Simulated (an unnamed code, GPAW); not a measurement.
Given: the input of a run of GPAW 26.7.0 (ASE script) on TiSe. Atoms were shifted at random by some hundredths of an Å from the given cell, which wasn't relaxed again for these runs. The cell comes from a database or a generator and needn't be the stable form of this composition.

Contents of run.py:

```python
from ase import Atoms
from ase.dft.bandgap import bandgap
from ase.io import write
from ase.units import GPa
from gpaw import GPAW, PW, setup_paths

setup_paths.insert(0, '.')

atoms = Atoms(['Se', 'Se', 'Ti', 'Ti'],
              cell=[[4.178357, 0.0, 0.0],
                    [0.0, 4.178357, 0.0],
                    [0.0, 0.0, 5.984423]],
              scaled_positions=[[0.002987, 0.50395, 0.760976],
                                [0.492744, -0.004748, 0.236949],
                                [-0.001624, -0.000186, 0.003863],
                                [0.500825, 0.502985, 0.005702]],
              pbc=True)

calc = GPAW(mode=PW(600),
            xc='PBEsol',
            kpts={'size': (7, 7, 5), 'gamma': True},
            occupations={'name': 'fermi-dirac', 'width': 0.05},
            nbands=34,
            convergence={'density': 1e-05, 'energy': 1e-05},
            maxiter=150,
            txt='gpaw.txt')
atoms.calc = calc
energy = atoms.get_potential_energy()
forces = atoms.get_forces()
stress = atoms.get_stress()
calc.write('gs.gpw')
write('result.traj', atoms)
print(f'Energy: {energy:.6f} eV')
print('Forces (eV/A):')
print(forces.round(4))
print('Stress (GPa):', (stress / GPa).round(3))
print('Fermi level:', round(calc.get_fermi_level(), 4), 'eV')
print(f'Gap: {bandgap(calc)[0]:.4f} eV, direct: {bandgap(calc, direct=True)[0]:.4f} eV')
```

Potentials or basis: PAW data sets generated in the run's folder for this functional, pw.

Command:

```sh
$ gpaw-setup -f PBEsol Se Ti
$ OMP_NUM_THREADS=1 python run.py
```

What does the same run look like in the unnamed code? Potentials or basis there: unnamed-code PAW, cutoff 420 eV.

As run (cutoffs and basis follow the program's own potentials, and thresholds, step limits or extra output files can differ):

The input input.yaml:

```yaml
crystal:
  lattice:
    - [4.178357, 0.0, 0.0]
    - [0.0, 4.178357, 0.0]
    - [0.0, 0.0, 5.984423]
  atoms:
    - { symbol: Se, position: [0.002987, 0.50395, 0.760976] }
    - { symbol: Se, position: [0.492744, -0.004748, 0.236949] }
    - { symbol: Ti, position: [-0.001624, -0.000186, 0.003863] }
    - { symbol: Ti, position: [0.500825, 0.502985, 0.005702] }
hamiltonian:
  xc: pbesol
  pseudopotentials: { kind: paw }
kpoints:
  mp_grid: { grid: [7, 7, 5] }
scf:
  occupations: { method: fermi_dirac, width: 0.05 }
output:
  forces: true
  stress: true
  eigenvalues: true
```

Potentials or basis: unnamed-code PAW.

Command:

```bash
$ dft run input.yaml --threads 1 --pin off --max-ram 3584MiB --backend cpu --events-out ev --progress --plain --runs-dir out
```

Both were run:

|  | GPAW | unnamed code |
| --- | --- | --- |
| Pressure | -2.5 GPa | -2.5 GPa |
| Largest force | 0.525 eV/Å | 0.563 eV/Å |
| Energy over the undisturbed cell | 3.7 meV/atom | 3.4 meV/atom |

The unnamed code's pressure holds a Pulay term of +0.01 GPa for its cutoff of 420 eV, which the other run lacks.

The potentials hold 36 and 56 valence electrons a cell.

The unnamed code's potentials were made for PBE.

Where the unnamed code's input types no cutoff or centring, it takes its own default and a Γ-centred mesh.

Pressure is positive in compression.

Wall time with 4 atoms in the input: PBEsol single point in the unnamed code, 26 s on one thread of Intel Xeon at 2.3 GHz. Time covers all that its run computed. The hosts were shared, and the unnamed code was a development build.
